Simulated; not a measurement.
## Relaxation of MoSi2-type RaBr2, step by step

Method: PBE, scalar-relativistic; no spin polarisation; PAW, 600 eV, Γ-centred 6×6×6 mesh, 0.05 eV Gaussian smearing; PAW files: the program's generated set soft_2.

The structure was built from a prototype; whether the compound forms in it isn't claimed.

```yaml
crystal:
  lattice:
    - [-2.386011001, 2.386011001, 5.8398631277]
    - [2.386011001, -2.386011001, 5.8398631277]
    - [2.386011001, 2.386011001, -5.8398631277]
  atoms:
    - { symbol: Ra, position: [0.0, 0.0, 0.0] }
    - { symbol: Br, position: [0.3353, 0.3353, 0.0] }
    - { symbol: Br, position: [0.6647, 0.6647, 0.0] }
basis:
  ecutwfc: 600
  ecutrho_ratio: 5
kpoints:
  mp_grid: { grid: [6, 6, 6] }
hamiltonian:
  xc: pbe
scf:
  occupations: { method: gaussian, width: 0.05 }
output:
  forces: true
  stress: true
  eigenvalues: true
relax:
  f_tol: 0.04
  max_steps: 40
  cell: { stress_tol: 0.4, fix: [volume] }
```

Launched as:
```sh
dft run input.yaml --threads 2 --pin off --max-ram 3072MiB --backend cpu --events-out ev --progress --plain --runs-dir out
```

Positions (Å) and forces (eV/Å) at the first step:

```xyz
3
Lattice="-2.386 2.386 5.840 2.386 -2.386 5.840 2.386 2.386 -5.840" Properties=species:S:1:pos:R:3:forces:R:3 pbc="T T T"
Ra    0.000    0.000    0.000    0.000    0.000    0.000
Br    0.000    0.000    3.916    0.000    0.000    0.632
Br    0.000    0.000    7.764    0.000    0.000   -0.632
```

**Question.** Where does the relaxation end?

**Answer.** After 12 further evaluations the energy is 140.4 meV/atom lower and the largest force component 0.012 eV/Å; space group I4/mmm. The volume was held, and the pressure there is -0.2 GPa, so this isn't the equilibrium cell, whose volume is 35.1 against 44.3 Å³/atom here.
```xyz
3
Lattice="-2.117 2.117 7.417 2.117 -2.117 7.417 2.117 2.117 -7.417" Properties=species:S:1:pos:R:3 pbc="T T T"
Ra    0.000    0.000    0.000
Br    0.000    0.000    5.638
Br    0.000    0.000    9.197
```

The course:

```
step  E − E(end) (meV/atom)  largest force component (eV/Å)  P (GPa)  a (Å)  b (Å)  c (Å)  accepted
   1                 140.41                           0.632    -3.86  6.745  6.745  6.745       yes
   2                 100.93                           0.104    -3.52  6.652  6.652  6.652       yes
   3                  99.71                           0.019    -3.43  6.659  6.659  6.659       yes
   4                  96.69                           0.040    -3.29  6.718  6.718  6.718       yes
   5                  91.31                           0.057    -3.13  6.795  6.795  6.795       yes
   6                  70.07                           0.023    -2.69  7.009  7.009  7.009       yes
   7                  45.00                           0.050    -2.24  7.239  7.239  7.239       yes
   8                  22.10                           0.038    -1.47  7.481  7.481  7.481       yes
   9                   6.71                           0.055    -1.02  7.729  7.729  7.729       yes
  10                   0.99                           0.089    -0.06  7.988  7.988  7.988       yes
  11                  22.13                           0.425    -0.67  8.265  8.265  8.265        no
  12                   0.40                           0.012    -0.21  7.999  7.999  7.999       yes
  13                   0.00                           0.012    -0.19  7.999  7.999  7.999       yes
```

Late in the path the plane-wave basis is renewed for the changed cell, which shifts energy and pressure at the same geometry (Pulay error), so rows before the renewal hold an offset.

Step 10 in full:

```xyz
3
Lattice="-2.119 2.119 7.404 2.119 -2.119 7.404 2.119 2.119 -7.404" Properties=species:S:1:pos:R:3:forces:R:3 pbc="T T T"
Ra    0.000    0.000    0.000    0.000    0.000    0.000
Br    0.000    0.000    5.642    0.000    0.000   -0.089
Br    0.000    0.000    9.166    0.000    0.000    0.089
```

It ran for 91 s on 2 threads of Intel(R) Xeon(R) Platinum 8259CL CPU @ 2.50GHz (Skylake/Cascade Lake), with other jobs on the host, peak memory 1 GiB.

These numbers lack spin–orbit coupling.
